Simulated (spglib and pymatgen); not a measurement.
```cif
data_C4Be8
_chemical_formula_sum 'Be8 C4'
_space_group_name_H-M_alt 'Fm-3m'
_space_group_IT_number 225
_space_group_name_Hall '-F 4 2 3'
_cell_length_a 4.32451
_cell_length_b 4.32451
_cell_length_c 4.32451
_cell_angle_alpha 90.000
_cell_angle_beta 90.000
_cell_angle_gamma 90.000
loop_
_atom_site_label
_atom_site_type_symbol
_atom_site_symmetry_multiplicity
_atom_site_Wyckoff_symbol
_atom_site_fract_x
_atom_site_fract_y
_atom_site_fract_z
_atom_site_occupancy
Be1 Be 8 c 0.25000 0.25000 0.25000 1
C1 C 4 a 0.00000 0.00000 0.00000 1
```

Q: List the strongest reflections for Mo Kα radiation (λ = 0.71073 Å).

A: Simulated powder pattern, Mo Kα, λ = 0.71073 Å (kinematic, ideal powder, no thermal factors, no anomalous dispersion; the 30 strongest lines at most, above 1 %, up to 2θ = 45°):

```csv
2θ (°),d (Å),I/Imax (%),hkl
16.37,2.497,76,(111)
18.92,2.162,1.4,(200)
26.88,1.529,100,(220)
31.63,1.304,18,(311)
33.08,1.248,1.6,(222)
38.38,1.081,16,(400)
41.98,0.992,6.8,(331)
43.12,0.967,2.3,(420)
```

Structure: Materials Project mp-1569, relaxed with DFT. (spglib and pymatgen; tolerance 0.01 Å.)
